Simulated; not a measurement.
## Sc started on a Pb site and Sc started on a Pb site, 10.19 Å apart on the ideal sites in cubic perovskite CsPbBr3, 40 atoms, charge 0

All numbers come from an electronic-structure code (PAW, plane waves, no spin–orbit coupling) at the single k point (¼, ¼, ¼) without its symmetry partners. The atoms were relaxed with PBEsol in a fixed cell; other functionals are single points on those atoms unless said otherwise. The valence top and gap of the host come from its small cell on a dense mesh, with the band extrema sought between the mesh points, lined up by the mean potential, PBEsol gap 1.44 eV, r²SCAN gap 1.91 eV.

Relaxed structure:

```yaml
crystal:
  lattice:
    - [11.76333, 0.00000, 0.00000]
    - [0.00000, 11.76333, 0.00000]
    - [0.00000, 0.00000, 11.76333]
  atoms:
    - { symbol: Cs, position: [0.97869, 0.00325, 0.99242] }
    - { symbol: Cs, position: [0.97805, 0.00075, 0.51331] }
    - { symbol: Cs, position: [0.02888, 0.50717, 0.03074] }
    - { symbol: Cs, position: [0.01119, 0.49816, 0.46771] }
    - { symbol: Cs, position: [0.51592, 0.99281, 0.96776] }
    - { symbol: Cs, position: [0.52539, 0.00771, 0.53508] }
    - { symbol: Cs, position: [0.47391, 0.49463, 0.02316] }
    - { symbol: Cs, position: [0.48351, 0.50937, 0.49708] }
    - { symbol: Sc, position: [0.24438, 0.25327, 0.24780] }
    - { symbol: Sc, position: [0.74738, 0.75350, 0.74447] }
    - { symbol: Pb, position: [0.25172, 0.24800, 0.75172] }
    - { symbol: Pb, position: [0.25103, 0.76922, 0.25200] }
    - { symbol: Pb, position: [0.24589, 0.74697, 0.75120] }
    - { symbol: Pb, position: [0.74591, 0.24763, 0.25055] }
    - { symbol: Pb, position: [0.75412, 0.26815, 0.75052] }
    - { symbol: Pb, position: [0.74957, 0.74891, 0.24876] }
    - { symbol: Br, position: [0.24555, 0.27436, 0.01479] }
    - { symbol: Br, position: [0.24146, 0.24700, 0.47668] }
    - { symbol: Br, position: [0.25735, 0.73142, 0.00322] }
    - { symbol: Br, position: [0.23865, 0.72870, 0.50050] }
    - { symbol: Br, position: [0.74544, 0.23117, 0.99922] }
    - { symbol: Br, position: [0.75304, 0.22831, 0.50205] }
    - { symbol: Br, position: [0.73998, 0.74437, 0.97490] }
    - { symbol: Br, position: [0.75286, 0.78015, 0.51282] }
    - { symbol: Br, position: [0.01412, 0.27465, 0.24005] }
    - { symbol: Br, position: [0.00091, 0.21879, 0.75420] }
    - { symbol: Br, position: [0.00227, 0.73177, 0.24417] }
    - { symbol: Br, position: [0.97574, 0.75952, 0.75965] }
    - { symbol: Br, position: [0.47291, 0.25181, 0.25295] }
    - { symbol: Br, position: [0.50484, 0.23581, 0.74870] }
    - { symbol: Br, position: [0.49820, 0.72503, 0.26007] }
    - { symbol: Br, position: [0.51854, 0.76633, 0.73353] }
    - { symbol: Br, position: [0.21642, 0.03395, 0.21852] }
    - { symbol: Br, position: [0.27094, 0.99794, 0.76772] }
    - { symbol: Br, position: [0.25412, 0.48104, 0.25725] }
    - { symbol: Br, position: [0.28458, 0.49910, 0.75534] }
    - { symbol: Br, position: [0.78654, 0.99958, 0.24979] }
    - { symbol: Br, position: [0.75104, 0.98152, 0.75801] }
    - { symbol: Br, position: [0.75906, 0.49911, 0.27487] }
    - { symbol: Br, position: [0.73337, 0.53354, 0.70807] }
```

Chemical potentials μ are those of reference phases of the elements at zero temperature by the same functional (the usual solids, diamond for C, grey Sn, and the molecules H2, N2, O2, F2, Cl2, Br2 and S8).

```tsv
functional	E(defect) − E(host) − Σ nμ + q·E_VBM (eV)	monopole (eV)	alignment (eV)	formation energy at E_F = VBM (eV)	moment (μB)	wall time, shared host
PBEsol	-3.06	0.00	0.00	-3.06	0 (no spin)	67 s on NVIDIA H100 (relaxation)
r²SCAN	-3.18	0.00	0.00	-3.18	0 (no spin)	2.5 min on 2 threads of EPYC 7R13
```

r²SCAN one-electron levels near the gap (the ten most localised at most), from the host's valence top:

```csv
level (eV),spin,filling,atoms sharing it,element of the atom with most weight
1.94,both,2.00,14.6,spread
2.08,both,0.00,8.0,Sc
2.16,both,0.00,5.9,Sc
2.19,both,0.00,4.4,Sc
```

The runs had no spin polarisation though PBEsol leaves holes or close levels at the Fermi level; a state of higher spin may be lower.

All elements are taken at their own reference at once; growth conditions shift these energies, within the limits that competing phases set.

The ideal cubic host may itself distort, and that gain is in these energies.

One k point and a cell of this size can leave errors of several tenths of an eV in such numbers.
